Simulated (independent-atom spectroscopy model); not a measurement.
# X-ray reflectivity of BaTiO₃ / PbS / La₂O₃ / Si

Model calculation of the specular X-ray reflectivity by Parratt recursion with Névot-Croce roughness and Henke factors; no beam divergence or background; θ is the grazing angle of incidence, not 2θ. Photon energy 6930.3 eV; layers from the top.

```
 layer  density (g/cm³)  thickness (nm)  roughness of its top (nm)
BaTiO₃             5.58            6.64                       0.45
   PbS             6.82            18.6                       0.93
 La₂O₃             5.86            3.32                       0.11
    Si             2.33       substrate                       0.72
```

| θ (°) | log₁₀ R |
| --- | --- |
| 0.09 | -0.03 |
| 0.13 | -0.04 |
| 0.17 | -0.06 |
| 0.21 | -0.08 |
| 0.25 | -0.11 |
| 0.29 | -0.14 |
| 0.33 | -0.20 |
| 0.37 | -0.33 |
| 0.41 | -0.77 |
| 0.45 | -1.24 |
| 0.49 | -1.35 |
| 0.53 | -2.09 |
| 0.57 | -1.81 |
| 0.61 | -1.78 |
| 0.65 | -2.23 |
| 0.69 | -2.36 |
| 0.73 | -2.13 |
| 0.77 | -2.23 |
| 0.81 | -2.59 |
| 0.85 | -2.67 |
| 0.89 | -2.56 |
| 0.93 | -2.69 |
| 0.97 | -3.01 |
| 1.01 | -3.07 |
| 1.05 | -2.99 |
| 1.09 | -3.16 |
| 1.13 | -3.50 |
| 1.17 | -3.43 |
| 1.21 | -3.29 |
| 1.25 | -3.44 |
| 1.29 | -3.84 |
| 1.33 | -3.75 |
| 1.37 | -3.49 |
| 1.41 | -3.54 |
| 1.45 | -3.93 |
| 1.49 | -4.19 |
| 1.53 | -3.81 |
| 1.57 | -3.70 |
| 1.61 | -3.92 |
| 1.65 | -4.47 |
| 1.69 | -4.34 |
| 1.73 | -4.01 |
| 1.77 | -4.04 |
| 1.81 | -4.41 |
| 1.85 | -4.90 |
| 1.89 | -4.50 |
| 1.93 | -4.30 |
| 1.97 | -4.42 |
| 2.01 | -4.84 |
| 2.05 | -5.03 |

The reflectivity stays below one half from 0.37° on. Away from its ends the grid shows 9 minima deeper than 0.02 in log₁₀ R, and log₁₀ R is -5.0 at 2.05°.
